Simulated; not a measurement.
The cell whose phonons are given is a generated cell of Pt: the first start was made by placing the elements on the sites of a structure type, and the end was not matched to a known phase here, so it may be hypothetical. Known forms of Pt include space group No. 225.

Phonons of a relaxed structure of Pt by density-functional perturbation theory (low response-accuracy setting, no LO–TO term) at the zone centre. Level of theory: r2SCAN (plane waves to 500 eV, PAW, scalar-relativistic). Γ-centred k-mesh 16×16×16, Fermi–Dirac smearing 0.05 eV. The values are rounded to 5 cm⁻¹; in metals and narrow-gap cells they move by 10 % and more with mesh and smearing.

```
Pt
1.0
    0.00000     2.36355     4.83361
    1.36198     0.00000     4.83361
    1.36198     2.36355     0.00000
Pt
2
Direct
  0.25000   0.25000   0.25000
  0.00000   0.00000   0.00000
```

Space group Fddd (No. 70), AFLOW prototype A_oF8_70_a.

| q | wavenumbers (cm⁻¹; i marks imaginary) |
|---|---|
| Γ | 40i, 0 (×3), 40, 175 |

What do these wavenumbers say about the structure?

It is dynamically unstable: imaginary modes at Γ (40i cm⁻¹).

The atoms are displaced along the most unstable mode at Γ (largest move 0.15 Å) and cell and atoms are relaxed. What results?

The pattern moves Pt by 1.00 (largest amplitude of each element, relative to the largest of all) and lowers the symmetry to C2/c (No. 15) in a cell of 2 atoms. On relaxation it does not go back: it reaches Fm-3m (No. 225), fcc (Cu type), 0.07 eV/atom below the parent; volume -1.7 %.

Space group Fm-3m (No. 225); a = 3.940 Å, b = 3.940 Å, c = 3.940 Å, α = 90.00°, β = 90.00°, γ = 90.00°

| atom | site | symmetry | x | y | z |
|---|---|---|---|---|---|
| Pt | 4a | m-3m | 0.0000 | 0.0000 | 0.0000 |
(The calculation used a cell of 1 atom; values per cell refer to that cell.)

No spin polarisation in the result.
